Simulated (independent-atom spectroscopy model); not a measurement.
**Data sheet for NdCuO₂ from an independent-atom model**

Density 5.861 g/cm³ (from a cell in the Crystallography Open Database); formula mass 240 g/mol; mass fractions Nd 60.2 %, Cu 26.5 %, O 13.3 %.

**Electron mean free paths.** Calculated: TPP-2M for λ, Dirac partial waves of free atoms for elastic scattering, and the effective attenuation length L = λ(1 − 0.738 ω), ω being the single-scattering albedo. The TPP-2M gap parameter is set to 0, which shortens the paths if the solid is an insulator. Both formulas are extrapolated above 2 keV.

TPP-2M valence count per formula unit: 32; free-electron plasmon energy 25.5 eV.

```csv
energy (eV),inelastic λ (nm),elastic (nm),transport (nm),albedo,attenuation length (nm)
100,0.494,0.343,1.05,0.319,0.377
200,0.640,0.483,1.48,0.302,0.497
213,0.661,0.498,1.54,0.300,0.514
716,1.44,0.926,4.21,0.255,1.17
1000,1.84,1.11,6.14,0.231,1.53
1200,2.12,1.24,7.69,0.216,1.78
3000,4.38,2.13,25.7,0.146,3.91
5000,6.66,2.94,53.5,0.111,6.11
```

**Photon attenuation.** Mixture-rule values, computed from tabulated elemental coefficients (Elam et al. 2002): photoabsorption, coherent and incoherent scattering.

```tsv
hν (keV)	μ/ρ (cm²/g)	half-value layer (mm)	photo (%)	coherent (%)	incoherent (%)
11.2	146.3	0.00808	98.5	1.4	0.1
15	67.53	0.0175	97.6	2.3	0.1
36.5	6.152	0.192	90.4	7.7	1.9
40	4.817	0.245	89.1	8.5	2.4
50	10.65	0.111	96.1	2.7	1.1
94	2.062	0.574	89.3	4.9	5.8
100	1.759	0.672	88.1	5.2	6.7
150	0.6497	1.82	76.2	6.8	17.0
300	0.1750	6.76	41.0	7.0	52.0
511	0.09712	12.2	18.5	4.5	77.0
```

**Electron-excited X-ray lines.** Simulated for a thin foil from relativistic binary-encounter-Bethe cross sections with tabulated yields, Coster-Kronig feeding and branching; no absorption or detector response. Only a fixed set of main lines is modelled (Kα, Kβ; from Sc Lℓ, Lη, Lα, Lβ1-4,6,15, Lγ1-3; from Gd Mα and Mβ, which are rough), and Siegbahn partners within 80 eV are merged at their weighted mean. Lines under 0.5 % are left out.

Conditions: 120 keV beam, spectrum up to 20 keV.

| energy (keV) | assignment | relative intensity |
| --- | --- | --- |
| 0.525 | O Kα1,2 | 100.0 |
| 0.811 | Cu Lℓ | 6.0 |
| 0.831 | Cu Lη | 1.4 |
| 0.930 | Cu Lα1,2 | 96.1 |
| 0.949 | Cu Lβ1 | 24.7 |
| 1.023 | Cu Lβ3,4 | 4.8 |
| 4.633 | Nd Lℓ | 3.4 |
| 5.146 | Nd Lη | 1.0 |
| 5.228 | Nd Lα1,2 | 85.6 |
| 5.722 | Nd Lβ1 | 37.3 |
| 5.723 | Nd Lβ4 | 5.6 |
| 5.829 | Nd Lβ3 | 8.4 |
| 5.893 | Nd Lβ6 | 0.78 |
| 6.090 | Nd Lβ2,15 | 14.1 |
| 6.604 | Nd Lγ1 | 6.3 |
| 6.894 | Nd Lγ2,3 | 3.3 |
| 8.041 | Cu Kα1,2 | 83.2 |
| 8.905 | Cu Kβ1,3 | 11.1 |

**Photoelectron survey.** Simulated without chemical shifts from Dirac-Slater cross sections, dipole angular factors and TPP-2M paths; analyser transmission is flat. The TPP-2M gap parameter is set to 0, which shortens the paths if the solid is an insulator. At this photon energy non-dipole terms are ignored and TPP-2M is extrapolated. Listed are full shells bound by more than 14 eV, with kinetic energy above 150 eV and area above 1 % of the strongest (a doublet is listed only if both partners pass the cuts on binding and kinetic energy, and then whole if its stronger partner passes 1 %); Auger lines and the 2s levels of N, O and F are left out, and shallow levels are bands in real solids.

Conditions: photon energy 2984.3 eV, 54.7° between source and analyser.

```csv
binding energy (eV),assignment,relative intensity
21.1,Nd 5p,5.3
37.5,Nd 5s,2.0
75.1,Cu 3p3/2,7.2
77.3,Cu 3p1/2,3.8
120.5,Nd 4d,36.1
122.5,Cu 3s,6.6
224.6,Nd 4p3/2,23.3
243.3,Nd 4p1/2,12.1
319.2,Nd 4s,10.3
532.0,O 1s,19.5
932.7,Cu 2p3/2,48.8
952.3,Cu 2p1/2,25.6
980.4,Nd 3d5/2,100.0
1003.3,Nd 3d3/2,70.3
1096.7,Cu 2s,31.2
1297.0,Nd 3p3/2,73.7
1403.0,Nd 3p1/2,35.5
1575.0,Nd 3s,23.8
```
